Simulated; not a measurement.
In PBEsol in a plane-wave PAW code, NbSi2 in the hexagonal phase (P6_422; Si on 6i, Nb on 3c) relaxes to a = 4.769 Å, c = 6.572 Å. Its formation energy from the elements is -0.66 eV/atom, with no fitted shifts.

Electronic character: metallic (no gap). Gap from PBEsol with spin–orbit coupling: none (metallic).

An equation-of-state fit gives a bulk modulus of 186 GPa. The relaxed-ion elastic constants in GPa are C11 = 372, C12 = 72.1, C13 = 87.3, C33 = 458, C44 = 138. The elastic constants imply a Debye temperature near 686 K. The highest mode at Γ lies at 49.4 meV.

The workflow started from an entry of the Crystallography Open Database (COD), which files this formula under 2 space groups. Its standing as an ambient phase is unchecked. The cell was relaxed with PBEsol under the symmetry of its start; whether a distortion lowers the energy is not shown. The run is not spin-polarised. As this level gives no gap, shear constants depend on the k-mesh and smearing (Fermi–Dirac, 0.1 eV here). On the denser mesh and wider smearing of the elastic run this cell carries a stress of 0.3 GPa. The references are the lowest solids computed at this level, not always the standard phases. Spin–orbit coupling is left out wherever it is not named.

Potentials: the later of the program's two PAW sets.
